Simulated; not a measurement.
# Ga2O3 and its competing phases

Level of theory: DFT PBE, scalar-relativistic, plane waves, PAW. Settings: cutoff 420 eV, Γ-centred meshes spaced at most about 0.3 Å⁻¹ (2π included), Gaussian smearing. No spin polarisation.

Formation energies are uncorrected and refer to the elements' standard structures at the same level (O₂ as a molecule).

All energies are static (0 K, no zero-point motion). No dispersion correction is applied, so the spacing and binding between layers, chains or molecules are poorly described (P-1), and this can change margins and order among such cells.

The competitors are the elements and 3 reference phases of this chemical system (from databases or known types: Ga2O, Ga2O3, GaO), relaxed at the same level; other known phases may be missing.

The candidate was reached from: a relaxed cell, shaken at random and relaxed again.

Space group P-1 (No. 2). a = 3.047 Å, b = 5.301 Å, c = 7.571 Å, α = 91.07°, β = 90.26°, γ = 90.05°
```
atom  site  symmetry       x       y       z
  Ga    2i         1  0.2899  0.9120  0.1900
  Ga    2i         1  0.7120  0.4120  0.1904
   O    2i         1  0.3510  0.2499  0.9999
   O    2i         1  0.2066  0.9196  0.7156
   O    2i         1  0.7889  0.4196  0.7155
```

**Question.** Is it stable, and against what?

**Answer.** Not the lowest form: another structure of the same formula lies lower. Its formation energy is -1.683 eV/atom. The lowest competing phase at this composition is this:

| phase | space group | source | share of atoms | ΔE_f (eV/atom) |
| --- | --- | --- | --- | --- |
| Ga2O3 | C2/m (No. 12) | Materials Project | 1.0000 | -1.823 |

The candidate lies 140 meV/atom above this phase. The candidate matches no cell in the subsets of the Crystallography Open Database and the Materials Project at hand. It is metastable at best. Whether it is a true minimum wasn't tested by phonons.
